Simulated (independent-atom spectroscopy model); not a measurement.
**Ion backscattering of WS₂**

Material: WS₂, density 7.5 g/cm³ (nominal value). Calculated for a thin film: kinematic factor at the mean atomic weight, Rutherford cross section in the laboratory frame with L'Ecuyer screening, area = atoms × cross section. Energy loss, isotope splitting and nuclear resonances are left out, resolution is ideal, and atoms about as light as the ion give no peak.

Conditions: 1 MeV ⁴He ions, scattering angle 170°.

```tsv
energy (keV)	assignment	relative intensity	kinematic factor	cross section (b/sr)
608	S	9.3	0.6076	1.30
917	W	100.0	0.9172	27.9
```

Q: How do the shares of the listed intensity compare with the atomic fractions?

A: W: 91.5 % of the intensity, 33.3 % of the atoms; S: 8.5 % of the intensity, 66.7 % of the atoms. The Rutherford cross section grows roughly as Z².
